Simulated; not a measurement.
V2OSTe:
```xyz
5
Lattice="3.8886 0.0000 0.0000 0.0000 3.8886 0.0000 0.0000 0.0000 33.0000" Properties=species:S:1:pos:R:3 pbc="T T F"
O      0.0000     0.0000    16.9772
V      0.0000     1.9443    16.7396
V      1.9443     0.0000    16.7396
Te     1.9443     1.9443    14.7588
S      1.9443     1.9443    18.2412
```
The run is spin-polarised.
Free-standing layer in the xy plane with vacuum along z and no interaction between images.

Relaxed with PBE.

Problem. All from DFT-PBE with PAW potentials, unless another level is named. Give the net moment.

Solution. 0.00 μB per atom.

Problem. Next, the magnetic order?

Solution. antiferromagnetic.

Space group P4mm (V2Se2O-type). The layer was typed in or built on a layer type; whether it exists free-standing was not checked. Symmetry was held in the PBE relaxation, as lowered by the spin order; whether a distortion lowers the energy is not shown. The final state is antiferromagnetic, chosen from 3 collinear starts compared on coarse meshes (ties went to the first, and starts can fall back to one state), not a proven ground state. No Hubbard U is applied. Spin–orbit coupling is left out wherever it is not named.

Potentials: the later of the program's two PAW sets.
